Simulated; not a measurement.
Data:

AgI:
```xyz
4
Lattice="4.6510 0.0000 0.0000 -2.3255 4.0279 0.0000 0.0000 0.0000 7.5962" Properties=species:S:1:pos:R:3 pbc="T T T"
Ag     0.0000     2.6852     0.0180
Ag     2.3255     1.3426     3.8161
I      0.0000     2.6852     2.8678
I      2.3255     1.3426     6.6659
```

This is the r²SCAN-relaxed structure. x, y and z are the axes in which the lattice vectors are written.

Problem. All from the unnamed program at the r²SCAN level (PAW), unless another level is named. Estimate the highest zone-centre frequency (without LO–TO term).

Solution. 116 cm^-1.

Problem. Give the Young's modulus.

Solution. 13.9 GPa.

Problem. Give the elastic constants (relaxed ions, GPa).

Solution. C11 = 35.5, C12 = 26.4, C13 = 24.1, C33 = 40.3, C44 = 4.2.

Space group P6_3mc (wurtzite). Symmetry was held in the r²SCAN relaxation; of distortions, only those at the zone centre were tested. No spin polarisation was allowed. Spin–orbit coupling is left out wherever it is not named.

Potentials: the later of the program's two PAW sets.
